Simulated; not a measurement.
Input:

CdO (rock salt)

Space group Fm-3m (No. 225); a = b = c = 4.708 Å, α = β = γ = 90.00°

```json
[
 {"atom": "O", "site": "4a", "symmetry": "m-3m", "x": "0.0000", "y": "0.0000", "z": "0.0000"},
 {"atom": "Cd", "site": "4b", "symmetry": "m-3m", "x": "0.5000", "y": "0.5000", "z": "0.5000"}
]
```
(The calculation used a cell of 2 atoms; values per cell refer to that cell.)

E(V) scan at fixed shape, V₀ the volume above. Symmetry pins the atoms to their sites.

Calculation: r2SCAN (plane waves to 500 eV, PAW, scalar-relativistic). k mesh 12×12×12 (Γ-centred), Fermi-Dirac smearing 0.05 eV. Energies are smeared free energies. Stress and pressure are positive under compression. CdO was relaxed with its symmetry unable to fall. The PAW data are the program's earlier set. ΔE is measured from the relaxed starting cell.

The scan covers V/V₀ from 0.840 to 1.160 in 11 points.

Task: What is ΔE at V/V₀ = 1.160?

Result: 116.4 meV/atom.

Task: What is ΔE at V/V₀ = 0.840?

Result: 215.2 meV/atom.

Task: What pressure does the cell carry at V/V₀ = 0.840?

Result: 39.0 GPa.

(A scan under strain: stresses follow from slopes of the energy per volume, elastic moduli from its curvatures.)
